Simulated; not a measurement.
# Stress against strain in MgAu

```xyz
2
Lattice="3.2590 0.0000 0.0000 0.0000 3.2590 0.0000 0.0000 0.0000 3.2590" Properties=species:S:1:pos:R:3 pbc="T T T"
Mg    1.6295    1.6295    1.6295
Au    0.0000    0.0000    0.0000
```

Atom numbers follow the list: Mg1, Au2.

The cell comes from COD entry 9008804, which wasn't checked; take it as a given geometry.

No spin–orbit coupling, which matters for the heavy atoms here.

Computed with DFT, LDA, all-electron LAPW, scalar-relativistic.

The runs use a Γ-centred 13×13×13 k mesh, Fermi–Dirac smearing of 0.05 eV, basis error target 0.25 meV/atom, no spin polarisation.

The strain is applied along the Cartesian axes of the cell as listed (the other components stay zero). Fractional coordinates are held (clamped ions).

σ is the change of stress from the unstrained cell, whose pressure is -3.49 GPa (positive in compression); in σ tension is positive, so slopes are stress–strain coefficients at that pressure. In a metal the k mesh adds noise.

Only quantities that a quadratic follows smoothly over the whole series are listed; rougher ones are left out.

```
    εzz  σzz (GPa)  σxx (GPa)
-0.0200      -2.17      -1.66
 0.0000       0.00       0.00
 0.0100       0.80       0.83
 0.0200       1.61       1.58
```

Question: Fit the series and read off the stiffness at zero strain.

Answer: Least-squares fits y = p0 + p1 x + p2 x² to the rows give σzz (GPa): p1 = 94, p2 = -630; σxx (GPa): p1 = 81.2, p2 = -130. So C11 = 94 GPa and C12 = 81 GPa, which gives B = (C11 + 2 C12)/3 = 85 GPa.

Question: One run, at εzz = -0.0100, is withheld. Predict its row.

Answer: The fits give -1.04, -0.81; the run gave -0.98, -0.84.

Run times: 5 timed runs behind this (inputs of 2 atoms) needed 57 to 60 s of wall time each (median 59 s), on one thread of Arm Neoverse V2. Launch command: `dft run input.yaml --threads 1 --pin off --max-ram 3072MiB --backend cpu --events-out ev --progress --plain --runs-dir out`. The hosts were shared, and the program was a development build.
